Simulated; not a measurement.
SbSI:
```yaml
crystal:
  lattice:
    - [8.29250, 0.00000, 0.00000]
    - [0.00000, 4.01389, 0.00000]
    - [0.00000, 0.00000, 9.93680]
  atoms:
    - { symbol: Sb, position: [0.62752, 0.75000, 0.37563] }
    - { symbol: Sb, position: [0.37248, 0.25000, 0.62437] }
    - { symbol: Sb, position: [0.87248, 0.25000, 0.87563] }
    - { symbol: Sb, position: [0.12752, 0.75000, 0.12437] }
    - { symbol: S, position: [0.84099, 0.75000, 0.04877] }
    - { symbol: S, position: [0.15901, 0.25000, 0.95123] }
    - { symbol: S, position: [0.65901, 0.25000, 0.54877] }
    - { symbol: S, position: [0.34099, 0.75000, 0.45123] }
    - { symbol: I, position: [0.01113, 0.75000, 0.66918] }
    - { symbol: I, position: [0.98887, 0.25000, 0.33082] }
    - { symbol: I, position: [0.48887, 0.25000, 0.16918] }
    - { symbol: I, position: [0.51113, 0.75000, 0.83082] }
```

Relaxed with LDA.

Task: Give charges and volumes of the independent atoms from Bader basins, LDA (plane waves, PAW).

Result: 

```csv
atom,Bader charge (e),Bader volume (Å³)
Sb1,+1.08,21.8
S5,-0.73,24.1
I9,-0.35,36.8
```

Space group Pnma. The first step of the workflow began from a Materials Project structure, measured or hypothetical; the Crystallography Open Database files this formula in space group No. 62, but the cells were not matched. Its standing as an ambient phase is unchecked. Symmetry was held in the LDA relaxation; its stability against distortions is not shown here. A crystal of weakly bound chains computed without a dispersion correction: the cell and the soft elastic constants depend strongly on that. Spin–orbit coupling is left out wherever it is not named.

Potentials: the later of the program's two PAW sets.
